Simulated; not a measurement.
A generated cell, not matched to a known phase here, of TaSi: Fm-3m (No. 225), cF8, rock salt type; a = 5.150 Å, b = 5.150 Å, c = 5.150 Å, α = 90.00°, β = 90.00°, γ = 90.00°; Si 4a (0.000, 0.000, 0.000); Ta 4b (0.500, 0.500, 0.500). All values below come from PBE (plane waves to 420 eV, PAW, scalar-relativistic). Element references, the lowest calculated here: Ta (Im-3m), Si (Fd-3m).

Total energies (eV/atom, σ → 0; comparable only within this code, potentials and settings):

```csv
phase,E (eV/atom)
TaSi (Fm-3m),-5284.080
Ta (Im-3m),-9932.251
Si (Fd-3m),-635.810
```

Q: What is the formation energy of this Fm-3m form of TaSi from the elements?

A: E_f = -5284.080 − [1 × (-9932.251) + 1 × (-635.810)] / 2 = -0.05 eV/atom (-0.1 eV per formula unit).

A lower structure of this composition may exist, and whether it forms at all is not checked here.

Static energies, no anion corrections, no zero-point energy. Values are rounded to 0.01 eV/atom. Not shown to be the ambient phase of their composition (a lower form may be missing, and a cell relaxed within its start's symmetry can be a saddle point): TaSi (Fm-3m). Spin-orbit coupling is missing from these energies, which matters for elements this heavy. The compounds carry no spin polarisation. The relaxed primitive cell holds an odd number of electrons. A magnetic state may lie lower.
